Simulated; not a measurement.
Input file for the program:

Input:
```yaml
crystal:
  lattice:
    - [1.7810037914, 1.0282630184, 5.8214000001]
    - [-1.7810037914, 1.0282630184, 5.8214000001]
    - [0.0, -2.0565260368, 5.8214000001]
  atoms:
    - { symbol: Al, position: [0.0, 0.0, 0.0] }
    - { symbol: N, position: [0.875, 0.875, 0.875] }
    - { symbol: Ge, position: [0.5, 0.5, 0.5] }
    - { symbol: Si, position: [0.374967, 0.374967, 0.374967] }
kpoints:
  mp_grid: { grid: [8, 8, 8] }
basis: { xc_grid: 2 }
hamiltonian:
  xc: pbesol
  pseudopotentials: { paw: { folder: ./paw }, kind: paw }
scf:
  occupations: { method: gaussian, width: 0.05 }
relax:
  f_tol: 0.02
  max_steps: 150
  cell: {}
output: { eigenvalues: true }
```

Output (shortened):

```
basis.fft_grid_basis auto: the FFT boxes are laid along the combinations [[1, 0, -1], [0, 1, -1], [0, 0, 1]] of the cell's own vectors, 3.562, 3.562 and 6.174 …
Pseudopotential: Al, paw, valence charge 3
Pseudopotential: N, paw, valence charge 5
Pseudopotential: Ge, paw, valence charge 14
Pseudopotential: Si, paw, valence charge 4
Functional definition: PBEsol
Crystal: 4 atoms, lattice volume = 63.966 Å³
Basis set: ecut = 420 eV, 1237 PW (Γ), FFT grids on a1−a3, a2−a3, a3, exchange–correlation on 48×48×90 points (8 copies of the dense FFT grid, shifted against one another)
Bands: 17, of which v1, the nominal top of the filled ones, is band 13 counted from 1 (12 counted from 0)
Symmetry: 6 space group operations
Space group: R3m (ITA 160), of the structure as read, at distance tolerance 4.0e-5 Å
k-points: 65 of 512 (time reversal used)
SCF 1 converged in 9 iterations: F = -5775.461842 eV  dr2 = 1.67e-8
relax step   1: F+E_penalty+E_count = -5775.46184200 eV  Δ(F+E_penalty+E_count) = +0.000e0 eV  max|allowed force component| = 4.125e0 eV/Å  Δτ_max = 0.0000 Å  P = +10.456 GPa  Ω = 63.966 Å³  (9 SCF iters, dr2 threshold 1.00e-7 eV, accepted)
Crystal: 4 atoms, lattice volume = 65.997 Å³
Basis set: ecut = 420 eV, 1261 PW (Γ), FFT grids on a1−a3, a2−a3, a3, exchange–correlation on 48×48×90 points (8 copies of the dense FFT grid, shifted against one another)
SCF 2 converged in 8 iterations: F = -5776.400647 eV  dr2 = 1.94e-7
relax step   2: F+E_penalty+E_count = -5776.40064699 eV  Δ(F+E_penalty+E_count) = -9.388e-1 eV  max|allowed force component| = 2.494e0 eV/Å  Δτ_max = 0.1713 Å  P = +2.598 GPa  Ω = 65.997 Å³  energy of the carried Pulay correction = -1.326e-3 eV  (8 SCF iters, …
Crystal: 4 atoms, lattice volume = 66.424 Å³
Basis set: ecut = 420 eV, 1285 PW (Γ), FFT grids on a1−a3, a2−a3, a3, exchange–correlation on 48×48×90 points (8 copies of the dense FFT grid, shifted against one another)
SCF 3 converged in 9 iterations: F = -5776.750071 eV  dr2 = 8.92e-8
relax step   3: F+E_penalty+E_count = -5776.75007062 eV  Δ(F+E_penalty+E_count) = -3.494e-1 eV  max|allowed force component| = 9.360e-1 eV/Å  Δτ_max = 0.1948 Å  P = +0.978 GPa  Ω = 66.424 Å³  energy of the carried Pulay correction = -1.600e-3 eV  (9 SCF …
Crystal: 4 atoms, lattice volume = 66.960 Å³
Basis set: ecut = 420 eV, 1293 PW (Γ), FFT grids on a1−a3, a2−a3, a3, exchange–correlation on 48×48×90 points (8 copies of the dense FFT grid, shifted against one another)
SCF 4 converged in 8 iterations: F = -5776.831389 eV  dr2 = 1.66e-7
relax step   4: F+E_penalty+E_count = -5776.83138945 eV  Δ(F+E_penalty+E_count) = -8.132e-2 eV  max|allowed force component| = 2.745e-1 eV/Å  Δτ_max = 0.0577 Å  P = -2.004 GPa  Ω = 66.960 Å³  energy of the carried Pulay correction = -1.940e-3 eV  (8 SCF …
Crystal: 4 atoms, lattice volume = 64.085 Å³
Basis set: ecut = 420 eV, 1245 PW (Γ), FFT grids on a1−a3, a2−a3, a3, exchange–correlation on 48×48×90 points (8 copies of the dense FFT grid, shifted against one another)
SCF 5 converged in 7 iterations: F = -5776.850674 eV  dr2 = 1.54e-7
relax step   5: F+E_penalty+E_count = -5776.85067370 eV  Δ(F+E_penalty+E_count) = -1.928e-2 eV  max|allowed force component| = 4.457e-1 eV/Å  Δτ_max = 0.0511 Å  P = +0.385 GPa  Ω = 64.085 Å³  energy of the carried Pulay correction = -7.866e-5 eV  (7 SCF …
Crystal: 4 atoms, lattice volume = 64.778 Å³
Basis set: ecut = 420 eV, 1257 PW (Γ), FFT grids on a1−a3, a2−a3, a3, exchange–correlation on 48×48×90 points (8 copies of the dense FFT grid, shifted against one another)
SCF 6 converged in 7 iterations: F = -5776.862089 eV  dr2 = 8.69e-8
relax step   6: F+E_penalty+E_count = -5776.86208899 eV  Δ(F+E_penalty+E_count) = -1.142e-2 eV  max|allowed force component| = 1.526e-1 eV/Å  Δτ_max = 0.0336 Å  P = +0.047 GPa  Ω = 64.778 Å³  energy of the carried Pulay correction = -5.350e-4 eV  (7 SCF …
Crystal: 4 atoms, lattice volume = 64.459 Å³
SCF 7 converged in 7 iterations: F = -5776.868069 eV  dr2 = 4.66e-8
relax step   7: F+E_penalty+E_count = -5776.86806901 eV  Δ(F+E_penalty+E_count) = -5.980e-3 eV  max|allowed force component| = 3.842e-2 eV/Å  Δτ_max = 0.0138 Å  P = +0.016 GPa  Ω = 64.459 Å³  energy of the carried Pulay correction = -3.260e-4 eV  (7 SCF …
Crystal: 4 atoms, lattice volume = 63.205 Å³
Basis set: ecut = 420 eV, 1233 PW (Γ), FFT grids on a1−a3, a2−a3, a3, exchange–correlation on 48×48×90 points (8 copies of the dense FFT grid, shifted against one another)
SCF 8 converged in 8 iterations: F = -5776.874493 eV  dr2 = 4.08e-8
relax step   8: F+E_penalty+E_count = -5776.87449334 eV  Δ(F+E_penalty+E_count) = -6.424e-3 eV  max|allowed force component| = 3.710e-1 eV/Å  Δτ_max = 0.0293 Å  P = +0.247 GPa  Ω = 63.205 Å³  energy of the carried Pulay correction = +5.075e-4 eV  (8 SCF …
Crystal: 4 atoms, lattice volume = 62.281 Å³
SCF 9 converged in 7 iterations: F = -5776.885319 eV  dr2 = 3.24e-7
relax step   9: F+E_penalty+E_count = -5776.88531869 eV  Δ(F+E_penalty+E_count) = -1.083e-2 eV  max|allowed force component| = 2.545e-1 eV/Å  Δτ_max = 0.0379 Å  P = +0.241 GPa  Ω = 62.281 Å³  energy of the carried Pulay correction = +1.132e-3 eV  (7 SCF …
Crystal: 4 atoms, lattice volume = 60.248 Å³
Basis set: ecut = 420 eV, 1181 PW (Γ), FFT grids on a1−a3, a2−a3, a3, exchange–correlation on 48×48×90 points (8 copies of the dense FFT grid, shifted against one another)
the search or the solves at the SCF's close seem to have found levels that the self-consistency loop had missed (the run counts 1) …
SCF 10 converged in 8 iterations: F = -5776.968378 eV  dr2 = 8.96e-8
relax step  10: F+E_penalty+E_count = -5776.96837772 eV  Δ(F+E_penalty+E_count) = -8.306e-2 eV  max|allowed force component| = 7.260e-1 eV/Å  Δτ_max = 0.0630 Å  P = -1.018 GPa  Ω = 60.248 Å³  energy of the carried Pulay correction = +2.539e-3 eV  (8 SCF …
Crystal: 4 atoms, lattice volume = 56.935 Å³
Basis set: ecut = 420 eV, 1109 PW (Γ), FFT grids on a1−a3, a2−a3, a3, exchange–correlation on 48×48×90 points (8 copies of the dense FFT grid, shifted against one another)
SCF 11 converged in 7 iterations: F = -5777.276354 eV  dr2 = 6.16e-8
relax step  11: F+E_penalty+E_count = -5777.27635392 eV  Δ(F+E_penalty+E_count) = -3.080e-1 eV  max|allowed force component| = 6.512e-1 eV/Å  Δτ_max = 0.0564 Å  P = +0.447 GPa  Ω = 56.935 Å³  energy of the carried Pulay correction = +4.935e-3 eV  (7 SCF …
Crystal: 4 atoms, lattice volume = 54.460 Å³
Basis set: ecut = 420 eV, 1063 PW (Γ), FFT grids on a1−a3, a2−a3, a3, exchange–correlation on 48×48×90 points (8 copies of the dense FFT grid, shifted against one another)
SCF 12 converged in 7 iterations: F = -5777.495358 eV  dr2 = 1.31e-7
relax step  12: F+E_penalty+E_count = -5777.49535762 eV  Δ(F+E_penalty+E_count) = -2.190e-1 eV  max|allowed force component| = 6.740e-1 eV/Å  Δτ_max = 0.0547 Å  P = +3.866 GPa  Ω = 54.460 Å³  energy of the carried Pulay correction = +6.811e-3 eV  (7 SCF …
Crystal: 4 atoms, lattice volume = 55.923 Å³
Basis set: ecut = 420 eV, 1081 PW (Γ), FFT grids on a1−a3, a2−a3, a3, exchange–correlation on 48×48×90 points (8 copies of the dense FFT grid, shifted against one another)
SCF 13 converged in 7 iterations: F = -5777.267371 eV  dr2 = 2.75e-7
relax step  13: F+E_penalty+E_count = -5777.26737133 eV  Δ(F+E_penalty+E_count) = +2.280e-1 eV  max|allowed force component| = 3.424e0 eV/Å  Δτ_max = 0.1231 Å  P = +6.699 GPa  Ω = 55.923 Å³  energy of the carried Pulay correction = +5.692e-3 eV  (7 SCF iters, …
Crystal: 4 atoms, lattice volume = 56.441 Å³
Basis set: ecut = 420 eV, 1093 PW (Γ), FFT grids on a1−a3, a2−a3, a3, exchange–correlation on 48×48×90 points (8 copies of the dense FFT grid, shifted against one another)
SCF 14 converged in 10 iterations: F = -5777.580083 eV  dr2 = 2.45e-11
relax step  14: F+E_penalty+E_count = -5777.58008314 eV  Δ(F+E_penalty+E_count) = -8.473e-2 eV  max|allowed force component| = 2.930e-1 eV/Å  Δτ_max = 0.0452 Å  P = +0.320 GPa  Ω = 56.441 Å³  energy of the carried Pulay correction = +5.303e-3 eV  (10 SCF iters, accepted)
Crystal: 4 atoms, lattice volume = 56.663 Å³
SCF 15 converged in 6 iterations: F = -5777.591248 eV  dr2 = 1.89e-8
relax step  15: F+E_penalty+E_count = -5777.59124824 eV  Δ(F+E_penalty+E_count) = -1.117e-2 eV  max|allowed force component| = 9.259e-2 eV/Å  Δτ_max = 0.0162 Å  P = -0.334 GPa  Ω = 56.663 Å³  energy of the carried Pulay correction = +5.137e-3 eV  (6 SCF …
Crystal: 4 atoms, lattice volume = 56.580 Å³
Basis set: ecut = 420 eV, 1087 PW (Γ), FFT grids on a1−a3, a2−a3, a3, exchange–correlation on 48×48×90 points (8 copies of the dense FFT grid, shifted against one another)
SCF 16 converged in 6 iterations: F = -5777.592740 eV  dr2 = 1.68e-9
relax step  16: F+E_penalty+E_count = -5777.59273986 eV  Δ(F+E_penalty+E_count) = -1.492e-3 eV  max|allowed force component| = 1.152e-2 eV/Å  Δτ_max = 0.0027 Å  P = +0.022 GPa  Ω = 56.580 Å³  energy of the carried Pulay correction = +5.199e-3 eV  (6 SCF …
Crystal: 4 atoms, lattice volume = 56.580 Å³
Basis set: ecut = 420 eV, 1087 PW (Γ), FFT grids on a1−a3, a2−a3, a3, exchange–correlation on 40×40×108 points (8 copies of the dense FFT grid, shifted against one another)
SCF 17 converged in 9 iterations: F = -5777.700750 eV  dr2 = 5.27e-12
relax step  17: F+E_penalty+E_count = -5777.70075011 eV  Δ(F+E_penalty+E_count) = -1.080e-1 eV  max|allowed force component| = 1.027e-1 eV/Å  Δτ_max = 0.0000 Å  P = +1.639 GPa  Ω = 56.580 Å³  stress off target by 4.67e0 GPa  SCF on the basis re-selected at …
Crystal: 4 atoms, lattice volume = 57.215 Å³
Basis set: ecut = 420 eV, 1105 PW (Γ), FFT grids on a1−a3, a2−a3, a3, exchange–correlation on 40×40×108 points (8 copies of the dense FFT grid, shifted against one another)
SCF 18 converged in 6 iterations: F = -5777.711975 eV  dr2 = 1.46e-8
relax step  18: F+E_penalty+E_count = -5777.71197546 eV  Δ(F+E_penalty+E_count) = -1.123e-2 eV  max|allowed force component| = 3.600e-2 eV/Å  Δτ_max = 0.0090 Å  P = +0.349 GPa  Ω = 57.215 Å³  energy of the carried Pulay correction = -5.359e-4 eV  (6 SCF …
Crystal: 4 atoms, lattice volume = 57.427 Å³
Basis set: ecut = 420 eV, 1111 PW (Γ), FFT grids on a1−a3, a2−a3, a3, exchange–correlation on 40×40×108 points (8 copies of the dense FFT grid, shifted against one another)
SCF 19 converged in 6 iterations: F = -5777.712219 eV  dr2 = 2.77e-9
relax step  19: F+E_penalty+E_count = -5777.71221923 eV  Δ(F+E_penalty+E_count) = -2.438e-4 eV  max|allowed force component| = 5.320e-3 eV/Å  Δτ_max = 0.0016 Å  P = -0.017 GPa  Ω = 57.427 Å³  energy of the carried Pulay correction = -7.125e-4 eV  (6 SCF …
Crystal: 4 atoms, lattice volume = 57.427 Å³
SCF 20 converged in 6 iterations: F = -5777.713038 eV  dr2 = 1.24e-11
relax step  20: F+E_penalty+E_count = -5777.71303755 eV  Δ(F+E_penalty+E_count) = -8.183e-4 eV  max|allowed force component| = 5.156e-3 eV/Å  Δτ_max = 0.0000 Å  P = +0.003 GPa  Ω = 57.427 Å³  stress off target by 4.17e-2 GPa  SCF on the basis re-selected at …
SCF converged after 6 iterations
Free energy (F): -5777.713038 eV
Harris-Foulkes:  -5777.713038 eV  (|F-HF|=9.09e-12)
Internal energy: -5777.712227 eV  (E = F + TS)
E sigma→0 (E₀):  -5777.712632 eV
Entropy (-TS):   -0.000810 eV (-0.203 meV/atom)
Fermi energy:    10.065050 eV
--- Per-component energies (eV) ---
  E_band       = -110.127236
  E_kinetic    = 284.195336
  E_local      = -3836.732408  (includes V_loc(G=0)·N_el)
  E_nonlocal   = 289.394758
  E_hartree    = 1845.051683
  E_xc         = -223.569591
  E_vxc        = -217.651526  (∫ρ·V_xc dr)
  E_paw        = -3051.129373  (= ΣΔE_a)
  E_vpaw       = -319.437720  (= ΣTr[D̂ρ^β])
  E_aug_tail   = 0.000941  (compensation charges beyond the density's cutoff)
  E_ewald      = -1085.920309
  E_core_change = 0.996736  (= ΣΔE_core)
  E_smearing   = -0.000810  (= −TS)
  E_closure    = 0.000000  (closes the sum)
  Σ components = -5777.713038   (vs F -5777.713038, Δ=0.00e0)
--- Forces (eV/Å), atoms counted from 1 ---
  atom   1  Al     0.00000000     0.00000000     0.00036668
  atom   2  N      0.00000000     0.00000000     0.00515521
  atom   3  Ge     0.00000000     0.00000000    -0.00509107
  atom   4  Si     0.00000000     0.00000000    -0.00043503
  max |Σ_I F_I| component: 4.21e-6 eV/Å
--- Stress (GPa, compression-positive) ---
       -0.015715       0.000000       0.000000
        0.000000      -0.015715       0.000000
        0.000000       0.000000       0.041706
  P = ⅓ Tr σ = 0.0034 GPa (0.034 kbar)
--- Band table (eV; the first three rows and the last of 65) ---
  k-point 0: bands = ["-15.8302", "-15.8302", "-15.7506", "-15.6672", "-15.6672", "-9.0901", "-1.7205", "-0.5224", "4.7322", "5.2194", "6.8916", "6.8916", "12.1081", "13.2338", "16.6175", "16.6175", "17.9035"]
  k-point 1: bands = ["-15.8455", "-15.8124", "-15.7344", "-15.6796", "-15.6696", "-8.8143", "-1.4072", "-0.1966", "4.6355", "5.2199", "6.3420", "6.6050", "12.2160", "13.6929", "14.5234", "15.8939", "15.9167"]
  k-point 2: bands = ["-15.8827", "-15.7702", "-15.7191", "-15.6861", "-15.6741", "-8.0319", "-0.5269", "0.7205", "2.9906", "5.3623", "5.9885", "7.1003", "10.4119", "11.8966", "13.3310", "14.6284", "14.8462"]
  k-point 64: bands = ["-15.8302", "-15.8302", "-15.7506", "-15.6672", "-15.6672", "-9.0878", "-2.1131", "0.8373", "2.0522", "6.8918", "6.8918", "8.4570", "9.6688", "14.1422", "16.5308", "16.5308", "17.8589"]
--- Relaxed structure (18 steps of the walk, 17 accepted, 2 SCFs on fresh bases) ---
  F+E_penalty+E_count = -5777.71303755 eV   max|allowed force component| = 5.156e-3 eV/Å   (the final SCF, on the basis selected at the relaxed cell)
  cell:  # Å, volume = 57.4271 Å³
    - [1.46718419418843, 0.8470791894654541, 7.701168543999206]
    - [-1.46718419418843, 0.8470791894654541, 7.701168543999206]
    - [0.0, -1.6941583789309087, 7.701168543999206]
  atoms:
    - { symbol: Al, position: [-0.03439361540716431, -0.03439361540716431, -0.03439361540716429] }
    - { symbol: N, position: [0.8797225716233965, 0.8797225716233965, 0.8797225716233966] }
    - { symbol: Ge, position: [0.5065388116454049, 0.5065388116454049, 0.506538811645405] }
    - { symbol: Si, position: [0.3980992321383627, 0.3980992321383627, 0.3980992321383626] }
```

Cost: very roughly 2.5 core-minutes on shared cores.

The start of the workflow was typed in or built on a structure type; neither database checked (COD, Materials Project) lists it. Whether it is the stable phase at ambient conditions was not checked. The PBEsol relaxation kept the symmetry of its start; whether a distortion lowers the energy is not shown. Spin–orbit coupling is left out wherever it is not named.

Potentials: the earlier of the program's two PAW sets. The files were generated under PBE; for other functionals the program regenerates the frozen cores, and for LDA and PBEsol the local potential too.

The program is a plane-wave DFT code.
